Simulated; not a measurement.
**Question.** SnSe in space group Cmcm (No. 63; Sn on 4c, Se on 4c) is relaxed with PBE+D3(BJ) in a plane-wave PAW code. What lattice parameters of the conventional cell result?

**Answer.** a = 3.969 Å, b = 11.117 Å, c = 6.217 Å.

**Question.** Give the free coordinates with the occupied sites.

**Answer.** In one choice of origin and axes:

```csv
atom,site,symmetry,x,y,z
Sn,4c,m2m,0.0000,0.1583,0.2500
Se,4c,m2m,0.0000,0.1698,0.7500
```

**Question.** Is it a metal or does it have a gap at this level?

**Answer.** A gap of 0.37 eV, indirect.

This is a known high-temperature phase of the composition, computed here at zero pressure and temperature. The cell was relaxed with PBE+D3(BJ) under the symmetry of its start. At this level the phase is dynamically unstable (imaginary phonons). Scalar-relativistic: spin–orbit coupling is off unless named, which matters more the heavier the elements.

Potentials: the later of the program's two PAW sets.
